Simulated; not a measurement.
Input:

FeBiO₃:
```
FeBiO3
1.0
    3.79324     0.00000     0.00000
    0.00000     3.79324     0.00000
    0.00000     0.00000     3.79324
Fe O Bi
1 3 1
Direct
  0.50000   0.50000   0.50000
  0.50000   0.50000   0.00000
  0.00000   0.50000   0.50000
  0.50000   0.00000   0.50000
  0.00000   0.00000   0.00000
```
The run is spin-polarised.

This is the PBEsol-relaxed structure.

Problem. All from plane-wave PAW PBEsol, unless another level is named. Estimate the Bader charges.

Solution. Fe +1.56, O -1.12, Bi +1.82 e.

Space group Pm-3m (cubic perovskite). The workflow started from an entry of the Crystallography Open Database (COD); the relaxed space group is not among those it files for this formula. It is not the phase usual at ambient conditions (space group No. 161). The cell was relaxed with PBEsol under the symmetry of its start; whether a distortion lowers the energy is not shown. The final state is ferromagnetic, chosen from 4 collinear starts compared on coarse meshes (ties went to the first, and starts can fall back to one state), not a proven ground state. No Hubbard U is applied. Scalar-relativistic: spin–orbit coupling is off unless named, which matters more the heavier the elements.

Potentials: the later of the program's two PAW sets.
